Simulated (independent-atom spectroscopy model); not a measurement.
# X-ray reflectivity of Pd / Si

Calculated: specular X-ray reflectivity by Parratt recursion with Névot-Croce roughness and Henke factors; no beam divergence or background; θ is the grazing angle of incidence, not 2θ. Photon energy 6930.3 eV; layers from the top.

```
layer  density (g/cm³)  thickness (nm)  roughness of its top (nm)
   Pd            10.65            9.48                       0.87
   Si             2.33       substrate                       0.72
```

| θ (°) | log₁₀ R |
| --- | --- |
| 0.1 | -0.02 |
| 0.15 | -0.03 |
| 0.2 | -0.04 |
| 0.25 | -0.06 |
| 0.3 | -0.08 |
| 0.35 | -0.12 |
| 0.4 | -0.16 |
| 0.45 | -0.23 |
| 0.5 | -0.34 |
| 0.55 | -0.51 |
| 0.6 | -0.80 |
| 0.65 | -1.24 |
| 0.7 | -1.92 |
| 0.75 | -2.68 |
| 0.8 | -2.26 |
| 0.85 | -2.01 |
| 0.9 | -1.96 |
| 0.95 | -2.03 |
| 1 | -2.21 |
| 1.05 | -2.48 |
| 1.1 | -2.89 |
| 1.15 | -3.56 |
| 1.2 | -4.80 |
| 1.25 | -3.79 |
| 1.3 | -3.40 |
| 1.35 | -3.26 |
| 1.4 | -3.25 |
| 1.45 | -3.34 |
| 1.5 | -3.50 |
| 1.55 | -3.77 |
| 1.6 | -4.16 |
| 1.65 | -4.81 |
| 1.7 | -6.35 |
| 1.75 | -5.14 |
| 1.8 | -4.70 |
| 1.85 | -4.53 |
| 1.9 | -4.50 |
| 1.95 | -4.57 |
| 2 | -4.71 |
| 2.05 | -4.93 |
| 2.1 | -5.25 |
| 2.15 | -5.71 |
| 2.2 | -6.29 |
| 2.25 | -6.37 |
| 2.3 | -6.05 |
| 2.35 | -5.87 |
| 2.4 | -5.82 |
| 2.45 | -5.86 |
| 2.5 | -5.97 |
| 2.55 | -6.15 |
| 2.6 | -6.40 |
| 2.65 | -6.71 |
| 2.7 | -7.06 |
| 2.75 | -7.31 |
| 2.8 | -7.32 |
| 2.85 | -7.24 |
| 2.9 | -7.21 |
| 2.95 | -7.24 |
| 3 | -7.33 |
| 3.05 | -7.48 |

The reflectivity stays below one half from 0.5° on. Away from its ends the grid shows 5 minima deeper than 0.02 in log₁₀ R, and log₁₀ R is -7.5 at 3.05°.
